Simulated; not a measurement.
In PBEsol in a plane-wave PAW code, RuPtN2 in the trigonal phase (R-3m; Ru on 3b, Pt on 3a, N on 6c) relaxes to a = 2.801 Å, c = 19.165 Å. Ru has 6 nearest neighbours from 2.04 Å (octahedral); Pt has 2 nearest neighbours from 1.95 Å (linear). Against the elements it lies at 29 kJ/mol of atoms, with no fitted shifts.

Electronic character: metallic (no gap). The magnetic state found is non-magnetic (starting moments vanished).

The start of the workflow was typed in or built on a structure type; neither database checked (COD, Materials Project) lists it. Its standing as an ambient phase is unchecked. The cell was relaxed with PBEsol under the symmetry of its start; its stability against distortions is not shown here. The workflow began spin-polarised and lost its moments. Its formation energy is positive at this level, so the cell may be metastable or incomplete. The references are the lowest solids computed at this level, not always the standard phases (solids in place of the gases). Spin–orbit coupling is left out wherever it is not named.

Potentials: the later of the program's two PAW sets.
